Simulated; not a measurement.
Data:

RbBr:
```
CELL_PARAMETERS angstrom
      0.00000     3.50894     3.50894
      3.50894     0.00000     3.50894
      3.50894     3.50894     0.00000
ATOMIC_POSITIONS crystal
  Rb 0.00000 0.00000 0.00000
  Br 0.50000 0.50000 0.50000
```

This is the PBE-relaxed structure.

All from PBE in a plane-wave PAW code, unless another level is named. Give the electronic dielectric constant ε∞ (DFPT).

2.46.

What about the Bader charges?

Rb +0.83, Br -0.83 e.

Space group Fm-3m (rock salt). The PBE relaxation kept the symmetry of its start; phonons on a q-mesh show no instability. Scalar-relativistic: spin–orbit coupling is off unless named, which matters more the heavier the elements.

Potentials: the later of the program's two PAW sets.
